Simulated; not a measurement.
**In₄Te₃: a first pass over candidate cells**

Theory: DFT PBE, scalar-relativistic, plane waves, PAW. Each cell gets a short relaxation within its symmetry: 420 eV, a coarse mesh through Γ, smearing of 0.2 eV, at most 16 steps to 0.08 eV/Å and 0.8 GPa. No spin polarisation. Energies are free energies per atom, good to about 0.1 eV/atom between metallic cells, end volumes are rough, and groups of ends are read at 0.1 Å.

The candidates are structure types from databases with the species swapped, cells proposed by chemical analogy and random cells on Wyckoff sites, with guessed sizes.

```
 #                     made from                     sites  V start (Å³/atom)
 1  proposed by analogy (I4/mcm)         In 16l; Te 8h, 4a               28.5
 2             W3N4 cell (Pm-3m)          In 1b, 3d; Te 3c               23.8
 3            Nb3S4 cell (P-3m1)      In 2d, 2d; Te 2c, 1b               25.6
 4           random sites (R-3m)          In 3b, 9e; Te 9d               34.9
 5          random sites (P-6m2)  In 1e, 2i, 1f; Te 2g, 1c               35.4
 6           Ge3As4 cell (P-43m)              In 4e; Te 3d               31.3
 7          random sites (Pm-3m)          In 1b, 3c; Te 3d               29.3
 8         random sites (P4/mmm)          In 4i; Te 2e, 1b               35.3
 9   proposed by analogy (P-3m1)      In 2c, 2d; Te 2d, 1a               30.2
10           random sites (P6mm)          In 2b, 2b; Te 3c               36.2
11         random sites (P4/mmm)          In 4i; Te 2e, 1d               33.1
12          random sites (F-43m)     In 16e; Te 4b, 4c, 4d               34.2
13          random sites (P-62m)          In 3g, 1b; Te 3g               31.8
14          Hf4Al3 cell (P6/mmm)          In 2e, 2d; Te 3f               31.1
15          random sites (Pm-3m)          In 1a, 3d; Te 3c               35.8
16   proposed by analogy (I-43d)            In 16c; Te 12a               28.0
17           random sites (R-3m)          In 9d, 3b; Te 9e               31.0
18    proposed by analogy (R-3m)      In 6c, 6c; Te 3a, 6c               28.0
19          random sites (Im-3m)              In 8c; Te 6b               31.0
20           random sites (R-3m)      In 9d, 3a; Te 6c, 3b               32.4
21           random sites (R-3m)          In 3a, 9d; Te 9e               33.0
22         random sites (P6/mmm)          In 4h; Te 2c, 1b               28.6
23   proposed by analogy (Pm-3m)          In 1a, 3c; Te 3d               30.9
```

Question: What does the screen give?

Answer: The lowest end has space group R-3m (No. 166) and 31.7 Å³/atom; only candidate 18 reaches it. The lowest start before relaxing, candidate 18, is that one. 3 other ends lie within 0.1 eV/atom of it, so the top isn't resolved yet.

| # | E start (eV/atom) | E end (eV/atom) | end group | V end (Å³/atom) | finished | same end as |
| --- | --- | --- | --- | --- | --- | --- |
| 18 | 0.06 | 0.00 | R-3m | 31.7 | yes | - |
| 9 | 0.14 | 0.01 | P-3m1 | 34.9 | yes | - |
| 3 | 0.65 | 0.05 | P-3m1 | 31.9 | yes | - |
| 16 | 0.14 | 0.08 | I-43d | 31.6 | yes | - |
| 6 | 0.47 | 0.11 | P-43m | 34.8 | yes | - |
| 1 | 0.19 | 0.12 | I4/mcm | 32.1 | yes | - |
| 5 | 4.19 | 0.14 | P-6m2 | 36.3 | stopped early | - |
| 23 | 0.30 | 0.22 | Pm-3m | 35.6 | yes | - |
| 2 | 0.97 | 0.22 | Pm-3m | 35.5 | yes | 23 |
| 21 | 0.35 | 0.25 | R-3m | 32.0 | yes | - |
| 4 | 0.27 | 0.25 | R-3m | 32.6 | yes | 21 |
| 20 | 0.52 | 0.25 | R-3m | 30.7 | yes | - |
| 19 | 0.28 | 0.27 | Im-3m | 32.9 | yes | - |
| 13 | 2.18 | 0.31 | P-62m | 60.3 | yes | - |
| 14 | 0.39 | 0.32 | P6/mmm | 33.2 | yes | - |
| 17 | 0.36 | 0.33 | R-3m | 32.5 | yes | - |
| 7 | 0.39 | 0.35 | Pm-3m | 32.7 | yes | - |
| 15 | 0.38 | 0.35 | Pm-3m | 33.2 | yes | 7 |
| 22 | 1.46 | 0.37 | P6/mmm | 35.1 | yes | - |
| 10 | 3.48 | 0.38 | P6/mmm | 60.9 | yes | - |
| 8 | 1.42 | 0.59 | P4/mmm | 43.8 | yes | - |
| 11 | 4.57 | 0.63 | P4/mmm | 46.9 | yes | 8 |
| 12 | 5.28 | 0.95 | F-43m | 97.3 | yes | - |

Energies count from the lowest end; groups are read at 0.1 Å. Cells stopped early, at the step cap or the time limit, are upper bounds. Ends are matched loosely, so a merged end can be a slightly distorted copy, and ends listed apart can be strained forms of one structure.

Spin–orbit coupling, which can matter for Te, is left out. The runs shown took about 12 CPU minutes on Intel(R) Xeon(R) 6975P-C (Granite Rapids), a shared host. Some structure types and database cells were kept out of the candidates from the start, so a known form may be missing.
